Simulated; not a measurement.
This input for AcSi2 in the fluorite structure was spoiled on purpose:

```yaml
crystal:
  lattice:
    - [0.0, 3.5295771157, 3.5295771157]
    - [3.5295771157, 0.0, 3.5295771157]
    - [3.5295771157, 3.5295771157, 0.0]
  atoms:
    - { symbol: Ac, position: [0.0, 0.0, 0.0] }
    - { symbol: Si, position: [0.25, 0.25, 0.25] }
    - { symbol: Si, position: [0.75, 0.75, 0.75] }
basis:
  ecutwfc: 600
  ecutrho_ratio: 5
kpoints:
  mp_grid: { grid: [8, 8, 8] }
hamiltonian:
  xc: pbesol
scf:
  occupations: { method: gaussian, width: 0.05 }
  max_iter: 100
output:
  forces: true
  stress: true
accuracy: "yes please"
```

Launched as:
```sh
dft run input.yaml --threads 4 --pin off --max-ram 4096MiB --backend cpu --events-out ev --progress --plain --runs-dir out
```

Question: What is wrong with it?

Answer: A value of the wrong type. Against the sound input: accuracy: "yes please" (the cap on iterations is only a precaution).

What the program printed:

```
Error: YAML parse error: error: line 23 column 1: unknown variant `yes please`, expected one of low, medium, high
  --> <input>:23:1
   |
```

The input was refused before any iteration.  The run before the change (PBEsol, 600 eV, 8×8×8 mesh) gave:

| run | P (GPa) | gap on the mesh (eV) | cell moment (μB) | largest force component (eV/Å) |
| --- | --- | --- | --- | --- |
| sound | 0.0 | metal | – | 0.000 |

The start was a prototype's sites filled with these elements, not a measured cell.

Of that run: The cell is a metal with an odd number of electrons, and spin polarisation wasn't tried.
